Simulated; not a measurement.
TaAg:
```yaml
crystal:
  lattice:
    - [4.77522, 0.00000, 0.00000]
    - [0.00000, 2.79110, 0.00000]
    - [0.00000, 0.00000, 5.30523]
  atoms:
    - { symbol: Ag, position: [0.25000, 0.00000, 0.85314] }
    - { symbol: Ag, position: [0.75000, 0.00000, 0.14686] }
    - { symbol: Ta, position: [0.25000, 0.50000, 0.35084] }
    - { symbol: Ta, position: [0.75000, 0.50000, 0.64916] }
```

Relaxed with PBE.

Q: Which orbitals make up the states near the Fermi level in PBE (plane waves, PAW)?

A: Within 0.5 eV of the Fermi level: Ta 5d 77 %, Ag 4d 7 %, outside the projected shells 8 %. Projections are on Löwdin-orthogonalised atomic valence shells; empty p or d shells of many metals are not among them.

Q: Tabulate the density of states.

A: States/eV per cell of 4 atoms, in 0.25 eV bins, energy from the Fermi level.

```
E (eV)  total  Ag 4d  Ta 5d  Ta 6s
------  -----  -----  -----  -----
-7.85    0.19   0.00   0.00   0.09
-7.60    0.26   0.00   0.00   0.13
-7.35    0.34   0.01   0.00   0.16
-7.10    0.42   0.02   0.01   0.19
-6.85    0.54   0.04   0.01   0.24
-6.60    0.78   0.17   0.03   0.30
-6.35    3.42   2.22   0.25   0.53
-6.10    8.09   6.17   0.59   0.74
-5.85    9.36   7.54   0.81   0.43
-5.60   10.98   9.29   0.95   0.25
-5.35   10.25   8.85   0.73   0.30
-5.10    7.78   6.78   0.59   0.15
-4.85    7.36   6.42   0.53   0.13
-4.60    8.83   8.07   0.43   0.11
-4.35    8.12   7.31   0.48   0.10
-4.10    6.48   5.69   0.37   0.18
-3.85    3.57   2.76   0.32   0.22
-3.60    1.52   0.69   0.31   0.23
-3.35    1.53   0.45   0.48   0.22
-3.10    1.92   0.47   0.73   0.20
-2.85    1.49   0.34   0.62   0.19
-2.60    1.68   0.38   0.82   0.21
-2.35    2.10   0.48   1.13   0.25
-2.10    2.50   0.53   1.44   0.27
-1.85    3.29   0.46   2.22   0.32
-1.60    3.01   0.33   2.14   0.27
-1.35    3.26   0.30   2.44   0.21
-1.10    3.91   0.33   3.00   0.20
-0.85    4.89   0.42   3.86   0.19
-0.60    4.49   0.37   3.57   0.14
-0.35    3.23   0.25   2.52   0.09
-0.10    2.49   0.20   1.91   0.07
0.15     2.49   0.19   1.89   0.08
0.40     3.11   0.21   2.42   0.11
0.65     3.19   0.22   2.46   0.12
0.90     2.34   0.16   1.73   0.08
1.15     2.55   0.18   1.85   0.10
1.40     1.94   0.13   1.44   0.10
1.65     2.56   0.18   1.95   0.16
1.90     2.16   0.12   1.65   0.11
2.15     2.19   0.11   1.70   0.11
2.40     2.79   0.12   2.18   0.16
2.65     2.99   0.11   2.35   0.16
2.90     3.39   0.12   2.70   0.16
3.15     4.30   0.14   3.48   0.19
3.40     4.03   0.11   3.23   0.18
3.65     2.77   0.06   2.05   0.20
3.90     2.57   0.05   1.77   0.31
4.15     2.70   0.05   1.82   0.29
```

Space group Pmma. The start of the workflow was typed in or built on a structure type; neither database checked (COD, Materials Project) lists it. Its standing as an ambient phase is unchecked. The cell was relaxed with PBE under the symmetry of its start; its stability against distortions is not shown here. The run is not spin-polarised. Its formation energy is positive at this level, so the cell may be metastable or incomplete. Scalar-relativistic: spin–orbit coupling is off unless named, which matters more the heavier the elements.

Potentials: the earlier of the program's two PAW sets.
